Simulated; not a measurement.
Question: CsCaH$_{3}$ (cubic perovskite, Pm-3m) is relaxed with r²SCAN in a plane-wave PAW code. What lattice parameters of the conventional cell result?

Answer: a = 4.603 Å.

Question: Is it a metal or does it have a gap at this level?

Answer: A gap of 3.64 eV, direct.

The first step of the workflow began from a Materials Project structure, measured or hypothetical; the Crystallography Open Database copy checked does not list it. Its standing as an ambient phase is unchecked. The cell was relaxed with r²SCAN under the symmetry of its start; its stability against distortions is not shown here. Spin–orbit coupling is left out wherever it is not named.

Potentials: the later of the program's two PAW sets.
